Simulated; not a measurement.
BiOF:
```cif
data_Bi2F2O2
_chemical_formula_sum 'Bi2 O2 F2'
_space_group_name_H-M_alt 'P 1'
_space_group_IT_number 1
_cell_length_a 3.69444
_cell_length_b 3.69444
_cell_length_c 6.08345
_cell_angle_alpha 90.000
_cell_angle_beta 90.000
_cell_angle_gamma 90.000
loop_
_space_group_symop_operation_xyz
  'x, y, z'
loop_
_atom_site_label
_atom_site_type_symbol
_atom_site_fract_x
_atom_site_fract_y
_atom_site_fract_z
_atom_site_occupancy
Bi1 Bi 0.00000 0.50000 0.78794 1
Bi2 Bi 0.50000 0.00000 0.21206 1
O1 O 0.00000 0.00000 0.00000 1
O2 O 0.50000 0.50000 0.00000 1
F1 F 0.50000 0.00000 0.65133 1
F2 F 0.00000 0.50000 0.34867 1
```

Relaxed with LDA.

Problem. Tabulate the valence density and the electron localisation function along the shortest Bi–O contact (2.25 Å), LDA (plane waves, PAW).

Solution. 

| distance from Bi (Å) | density (e/Å³) | ELF |
|---|---|---|
| 0.23 | 7.35 | 0.16 |
| 0.34 | 6.48 | 0.10 |
| 0.45 | 5.45 | 0.15 |
| 0.56 | 4.26 | 0.25 |
| 0.68 | 2.98 | 0.35 |
| 0.79 | 1.79 | 0.39 |
| 0.90 | 1.01 | 0.35 |
| 1.01 | 0.67 | 0.26 |
| 1.13 | 0.55 | 0.23 |
| 1.24 | 0.55 | 0.31 |
| 1.35 | 0.67 | 0.51 |
| 1.46 | 0.94 | 0.72 |
| 1.58 | 1.45 | 0.82 |
| 1.69 | 2.38 | 0.83 |
| 1.80 | 3.78 | 0.79 |
| 1.92 | 5.36 | 0.67 |
| 2.03 | 6.67 | 0.48 |

The density is the valence pseudo-density with augmentation charge, so density and ELF within about 1 Å of a nucleus are not all-electron values.

Space group P4/nmm. The workflow started from a Materials Project entry (that database holds measured and hypothetical structures alike); the Crystallography Open Database files this formula in space group No. 129, but the cells were not matched. Whether it is the stable phase at ambient conditions was not checked. The LDA relaxation kept the symmetry of its start; whether a distortion lowers the energy is not shown. A crystal of weakly bound units computed without a dispersion correction: the cell and the soft elastic constants depend strongly on that. Scalar-relativistic: spin–orbit coupling is off unless named, which matters more the heavier the elements.

Potentials: the later of the program's two PAW sets.
